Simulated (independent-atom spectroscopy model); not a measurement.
Calculated thin-foil intensities (RBEB ionisation, xraylib yields and rates) for an ideal detector. Only a fixed set of main lines is modelled (Kα, Kβ; from Sc Lℓ, Lη, Lα, Lβ1-4,6,15, Lγ1-3; from Gd Mα and Mβ, which are rough), and Siegbahn partners within 80 eV are merged at their weighted mean. Lines under 0.5 % are left out. Conditions: 60 keV beam, spectrum up to 10 keV.

Q: Every element of the compound shows at least one peak. Which elements are present, and in what ratio?

| energy (keV) | relative intensity |
| --- | --- |
| 1.041 | 53.8 |
| 1.204 | 4.5 |
| 1.245 | 1.7 |
| 1.379 | 100.0 |
| 1.419 | 42.7 |
| 1.490 | 5.8 |
| 1.740 | 27.9 |
| 1.836 | 0.78 |
| 5.633 | 6.3 |
| 6.206 | 2.8 |
| 6.317 | 0.60 |
| 6.587 | 1.1 |

In this model the signal per atom, relative to the largest, is 0.717 for the peak at 1.041, 1.00 for the peak at 1.379, 0.838 for the peak at 1.740, 0.760 for the peak at 5.633.

A: Na₉SmSi₄Se₁₂. Assignments: 1.041 Na Kα1,2, 1.204 Se Lℓ, 1.245 Se Lη, 1.379 Se Lα1,2, 1.419 Se Lβ1, 1.490 Se Lβ3,4, 1.740 Si Kα1,2, 1.836 Si Kβ1,3, 5.633 Sm Lα1,2, 6.206 Sm Lβ1, 6.317 Sm Lβ3, 6.587 Sm Lβ2,15. Intensity over signal per atom gives Na 53.8/0.717 ≈ 75, Se 100.0/1.00 ≈ 100, Si 27.9/0.838 ≈ 33, Sm 6.3/0.760 ≈ 8.3, in the ratio 9 : 12 : 4 : 1.
